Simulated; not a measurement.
CoAgO2:
```
CoAgO2
1.0
    2.81074     0.00000     0.00000
   -1.40537     2.43417     0.00000
    0.00000     0.00000    12.09728
Co Ag O
2 2 4
Direct
  0.00000   0.00000   0.00000
  0.00000   0.00000   0.50000
  0.66667   0.33333   0.75000
  0.33333   0.66667   0.25000
  0.66667   0.33333   0.57751
  0.33333   0.66667   0.42249
  0.33333   0.66667   0.07751
  0.66667   0.33333   0.92249
```

Cartesian axes are those of the cell as given.

Q: Give the high-frequency dielectric tensor and the Born effective charge tensors of the independent atoms from DFPT, the unnamed program at the LDA level (PAW).

A: 
ε∞:
```
18.0  0.00  0.00
0.00  18.0  0.00
0.00  0.00  23.3
```
Z* of atom 1 (Co), rows: field, columns: displacement, in e:
```
2.48  0.00  0.00
0.00  2.48  0.00
0.00  0.00  0.30
```
Z* of atom 3 (Ag), rows: field, columns: displacement, in e:
```
0.74  0.00  0.00
0.00  0.74  0.00
0.00  0.00  2.06
```
Z* of atom 5 (O), rows: field, columns: displacement, in e:
```
-1.61   0.00   0.00
 0.00  -1.61   0.00
 0.00   0.00  -1.18
```

Space group P6_3/mmc. The first step of the workflow began from a Materials Project structure, measured or hypothetical; the Crystallography Open Database copy checked does not list it. Its standing as an ambient phase is unchecked. The LDA relaxation kept the symmetry of its start; phonons on a q-mesh show no instability. The run is not spin-polarised. No Hubbard U is applied. Scalar-relativistic: spin–orbit coupling is off unless named, which matters more the heavier the elements.

Potentials: the later of the program's two PAW sets.
